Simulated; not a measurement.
Input:

Input:
```yaml
crystal:
  lattice:
    - [2.8685634943, 0.0, 0.0]
    - [-1.4342817472, 2.4842488584, 0.0]
    - [0.0, 0.0, 5.0833380531]
  atoms:
    - { symbol: Ta, position: [0.3333333333, 0.6666666667, 0.75] }
    - { symbol: Ta, position: [0.6666666667, 0.3333333333, 0.25] }
kpoints:
  mp_grid: { grid: [16, 16, 8] }
hamiltonian:
  xc: pbesol
  pseudopotentials: { paw: { folder: ./paw }, kind: paw }
scf:
  occupations: { method: fermi_dirac, width: 0.1 }
phonons:
  method: dfpt
  response_accuracy: low
  eigenvectors: true
  rigid_motions: translations
```

Output (shortened):

```
zone centre: on kpoints.mp_grid the ground state, and the responses unless they are solved on pairs of k-points, stand on 365 of the mesh's 2048 k-points, …
Pseudopotentials: kind: paw
Pseudopotential: Ta, paw, valence charge 13
Functional definition: PBEsol
Crystal: 2 atoms, lattice volume = 36.225 Å³
Basis set: ecut = 420 eV, 713 PW (Γ), exchange–correlation on 40×40×72 points (8 copies of the dense FFT grid, shifted against one another)
Bands: 17, of which v1, the nominal top of the filled ones, is band 13 counted from 1 (12 counted from 0)
Symmetry: 24 space group operations
k-points: 365 of 2048 (irreducible under 4 space group operations, time reversal used)
PAW frozen core: Ta, regenerated for the run's functional, and the local potential with it
Initial density: superposition of atomic densities (chi_scale 0.1, normalization cell)
Initial wavefunctions: pseudopotential atomic-orbital guess
Eigensolver: davidson
Functional: x = pbesol(κ = 0.804, μ = 0.12345679012345678), c = pbesol(β = 0.046)
SCF iter   1: F=—  HF=-19614.529619 eV  |F-HF|=—  |Δ(HF+E_count)|=         —  Δρ=4.35e-2  dr2=6.79e-1  ethr=3.10e-3  ⟨swp⟩=4.7  Hψ=25766  notcnv=0
all-band conjugate gradients solve this SCF's bands
preconditioner: auto → Kerker (q_TF=auto, 2.582 Å⁻¹)
SCF iter   2: F=—  HF=-19614.355352 eV  |F-HF|=—  |Δ(HF+E_count)|=   1.74e-1  Δρ=2.68e-2  dr2=2.49e-1  ethr=2.61e-3  ⟨swp⟩=2.0  Hψ=10162  notcnv=0
SCF iter   3: F=—  HF=-19614.263702 eV  |F-HF|=—  |Δ(HF+E_count)|=   9.17e-2  Δρ=2.13e-3  dr2=7.34e-4  ethr=9.58e-4  ⟨swp⟩=2.9  Hψ=12066  notcnv=0
SCF iter   4: F=—  HF=-19614.263547 eV  |F-HF|=—  |Δ(HF+E_count)|=   1.55e-4  Δρ=2.13e-4  dr2=8.16e-6  ethr=2.82e-6  ⟨swp⟩=1.5  Hψ=7963  notcnv=0
SCF iter   5: F=—  HF=-19614.263548 eV  |F-HF|=—  |Δ(HF+E_count)|=   7.93e-7  Δρ=4.11e-5  dr2=2.21e-7  ethr=3.14e-8  ⟨swp⟩=2.7  Hψ=10889  notcnv=0
SCF iter   6: F=—  HF=-19614.263548 eV  |F-HF|=—  |Δ(HF+E_count)|=   5.29e-7  Δρ=5.16e-6  dr2=5.26e-9  ethr=8.49e-10  ⟨swp⟩=1.0  Hψ=6208  notcnv=0
SCF iter   7: F=—  HF=-19614.263548 eV  |F-HF|=—  |Δ(HF+E_count)|=  3.53e-10  Δρ=8.41e-7  dr2=1.70e-10  ethr=2.02e-11  ⟨swp⟩=1.7  Hψ=6934  notcnv=0
SCF iter   8: F=-19614.263548 eV  HF=-19614.263548 eV  |F-HF|=7.28e-12  |Δ(HF+E_count)|=  2.18e-11  Δρ=1.46e-7  dr2=8.33e-12  ethr=1.00e-12  ⟨swp⟩=5.5  Hψ=26350  notcnv=0
the search or the solves at the SCF's close seem to have found levels that the self-consistency loop had missed (the run counts 6) …
SCF 1 converged in 8 iterations: F = -19614.263548 eV  dr2 = 8.33e-12
DFPT response loops at Γ: preconditioner auto → Kerker (q_TF=auto, 2.582 Å⁻¹) (partly filled bands, converged f_vac=0.000) …
SCF converged after 8 iterations
Free energy (F): -19614.263548 eV
Harris-Foulkes:  -19614.263548 eV  (|F-HF|=7.28e-12)
Internal energy: -19614.181356 eV  (E = F + TS)
E sigma→0 (E₀):  -19614.222452 eV
Entropy (-TS):   -0.082192 eV (-41.096 meV/atom)
Fermi energy:    18.635979 eV
--- Per-component energies (eV) ---
  E_band       = -215.995712
  E_kinetic    = 787.583919
  E_local      = -1112.739302  (includes V_loc(G=0)·N_el)
  E_nonlocal   = -17.218502
  E_hartree    = 401.616542
  E_xc         = -637.650127
  E_vxc        = -466.969969  (∫ρ·V_xc dr)
  E_paw        = -16362.559758  (= ΣΔE_a)
  E_vpaw       = -209.885221  (= ΣTr[D̂ρ^β])
  E_aug_tail   = 0.000195  (compensation charges beyond the density's cutoff)
  E_ewald      = -2673.641749
  E_core_change = 0.427426  (= ΣΔE_core)
  E_smearing   = -0.082192  (= −TS)
  E_closure    = 0.000000  (closes the sum)
  Σ components = -19614.263548   (vs F -19614.263548, Δ=0.00e0)
  [band-id]    e_kinetic+e_local+e_nonlocal+2·e_hartree+e_vxc+e_vpaw+e_augmentation_tail = -215.995794   (vs E_band -215.995712, Δ=-8.26e-5)
--- Band table (eV; the first three rows and the last of 365) ---
  k-point 0: bands = ["-48.8065", "-48.7342", "-15.8161", "-14.8674", "-14.7625", "-14.7625", "-14.6664", "-14.6664", "10.3174", "13.6230", "18.0818", "18.6908", "19.2231", "19.2231", "19.8301", "19.8301", "21.6724"]
  k-point 1: bands = ["-48.8038", "-48.7369", "-15.7822", "-14.9059", "-14.7589", "-14.7589", "-14.6701", "-14.6701", "10.4611", "13.5636", "18.0067", "18.4461", "19.2014", "19.2014", "19.7681", "19.7681", "21.8176"]
  k-point 2: bands = ["-48.7960", "-48.7448", "-15.6847", "-15.0146", "-14.7485", "-14.7485", "-14.6806", "-14.6806", "10.8737", "13.3436", "17.8132", "17.9376", "19.1698", "19.1698", "19.6119", "19.6119", "22.2016"]
  k-point 364: bands = ["-48.6719", "-48.6719", "-15.7171", "-15.7171", "-15.2700", "-15.2700", "-15.0297", "-15.0297", "15.2285", "15.2285", "17.1332", "17.1332", "18.0555", "18.0555", "20.0967", "20.0967", "24.0925"]
  band table: 17 of 17 bands, residual norms ≤ 1.0e-3 eV
--- Phonons (Γ-DFPT): 2 representative perturbations + reference, on 365 of 2048 k-points (Σ response iterations 4) ---
  k mesh reduced under 4 symmetry operations, with k and −k counted as one. Each operation leaves every solved displacement unchanged or reverses it
  ASR residual: 9.970e-4 → 0.000e0 eV/Å²; symmetrization residual: 2.700e-10 eV/Å²
  ASR residual per site (eV/Å²): 9.97e-4 9.97e-4
  Γ frequencies (cm⁻¹): -61.65 -61.65 0.00 0.00 0.00 192.23
  non-analytic LO–TO correction: not included (Born effective charges unavailable; polar crystals: no LO–TO splitting at Γ)
```

Cost: about 40 core-seconds (a rough figure) on shared cores.

Space group P6_3/mmc (hcp (Mg type)). The start of the workflow was typed in or built on a structure type; the Crystallography Open Database copy checked does not list it. It is not the phase usual at ambient conditions (space group No. 229). The PBEsol relaxation kept the symmetry of its start. At this level the phase is dynamically unstable (imaginary phonons). No spin polarisation was allowed. As this level gives no gap, phonon frequencies hold no LO–TO term and depend on the k-mesh and smearing (Fermi–Dirac, 0.1 eV here). Axis ratios of metals converge slowly with the k-mesh, so a and c are less sure than the volume. Scalar-relativistic: spin–orbit coupling is off unless named, which matters more the heavier the elements.

Potentials: the earlier of the program's two PAW sets. The files were generated under PBE; for other functionals the program regenerates the frozen cores, and for LDA and PBEsol the local potential too.

The program is a plane-wave DFT code.
